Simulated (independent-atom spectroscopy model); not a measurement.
**Electron backscattering and penetration of LaFe₂AsN**

Material: LaFe₂AsN, density 7.542 g/cm³ (from a DFT-relaxed cell). Monte Carlo simulation with 6000 electron tracks, free-atom Dirac elastic cross sections and the Joy-Luo stopping power; no straggling, secondaries or channelling.

Input settings:

```yaml
task: "sem"
elements: ["La", "Fe", "As", "N"]
counts: [1, 2, 1, 1]
density: 7.542   # g/cm^3
beam_energy: [3, 25, 50]   # keV
tilt: 30   # deg
```

Beam tilt 30° from the normal.

```csv
beam (keV),backscatter coefficient,mean exit energy / beam energy,depth holding 99 % of tracks (nm),median deposition depth (nm),radius holding 90 % of exits (nm)
3,0.36,0.71,63,18,32
25,0.39,0.73,1700,520,1000
50,0.39,0.74,5500,1600,3200
```

Run: 3.0 s of CPU time on 1 thread of Intel(R) Xeon(R) Processor @ 2.60GHz (shared host), peak memory 0.87 GiB.
